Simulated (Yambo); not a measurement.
Yambo run on a free-standing MoSe$_{2}$ monolayer (symmetry P-6m2, slab cell 16.3 Å high). The wavefunctions come from this Quantum ESPRESSO step (PBE, PseudoDojo stringent norm-conserving files, scalar-relativistic):

```
&CONTROL
  calculation = 'nscf'
  pseudo_dir = './pseudo'
  outdir = './out'
/
&SYSTEM
  ibrav = 0
  nat = 3
  ntyp = 2
  ecutwfc = 104.0
  ecutrho = 416.0
  occupations = 'fixed'
  force_symmorphic = .true.
  nbnd = 162
  assume_isolated = '2D'
/
&ELECTRONS
  conv_thr = 3.0000000000000004e-09
  diago_full_acc = .true.
  diago_thr_init = 1e-08
/
ATOMIC_SPECIES
Se 78.9710 Se.upf
Mo 95.9500 Mo.upf
CELL_PARAMETERS angstrom
  3.268397352469   0.000000000000   0.000000000000
 -1.634198676235   2.830515136900   0.000000000000
  0.000000000000   0.000000000000  16.300000000000
ATOMIC_POSITIONS crystal
Se   0.000000000000   0.000000000000  -0.102033575100
Se   0.000000000000   0.000000000000   0.102033575100
Mo   0.333333333333   0.666666666667   0.000000000000
K_POINTS automatic
6 6 1 0 0 0
```

Yambo input:

```
rim_cut
gw0
dyson
el_el_corr
HF_and_locXC
ppa
em1d
rim_w
RandQpts= 1000000
RandGvec= 2 Ry
CUTGeo= "slab z"
EXXRLvcs= 104 Ry
VXCRLvcs= 416 Ry
Chimod= "HARTREE"
% BndsRnXp
 20 | 160 |
%
NGsBlkXp= 8 Ry
% LongDrXp
 1.0 | 1.0 | 0.0 |
%
RandGvecW= 1000 mRy
PPAPntXp= 27.2114 eV
% GbndRnge
 1 | 160 |
%
GTermKind= "BG"
DysSolver= "n"
ExtendOut
% QPkrange
 1 | 1 | 31 | 32 |
 4 | 4 | 31 | 32 |
 7 | 7 | 31 | 32 |
%
```

k points by index: 1 = Γ, 4 = M, 7 = K.

Resulting energies as the program prints them:

```
#    K-point    Band    Eo [eV]    E [eV]    E-Eo [eV]    Vxc [eV]    Vnlxc [eV]    Sc|Eo [eV]    Sc|E [eV]    dSc/dw|Eo [eV]    Re(Z)    Im(Z)
#
    1    31    -0.354651    -0.514478    -0.159827    -15.50660    -16.48643    0.762978    0.819997    -9.694468    0.737304    -0.003348
    1    32    2.983597    3.650684    0.667087    -16.45561    -12.11811    -3.435917    -3.670412    -9.560311    0.739993    -0.003457
    4    31    -0.598798    -0.888801    -0.290003    -15.21373    -17.04551    1.443178    1.541778    -9.242952    0.746436    -0.003360
    4    32    2.007936    2.752598    0.744662    -18.46800    -13.69478    -3.747108    -4.028554    -10.27996    0.725789    -0.003333
    7    31    0.000000    -0.052133    -0.052133    -16.40014    -16.80950    0.338369    0.357225    -9.808534    0.735033    -0.003257
    7    32    1.579539    2.258520    0.678981    -17.62775    -13.42451    -3.271945    -3.524257    -10.10727    0.729148    -0.003367
```
(The two width columns are left out.) Convergence of these settings isn't established.

Spin-orbit coupling is not included.

Geometry relaxed with PBEsol.
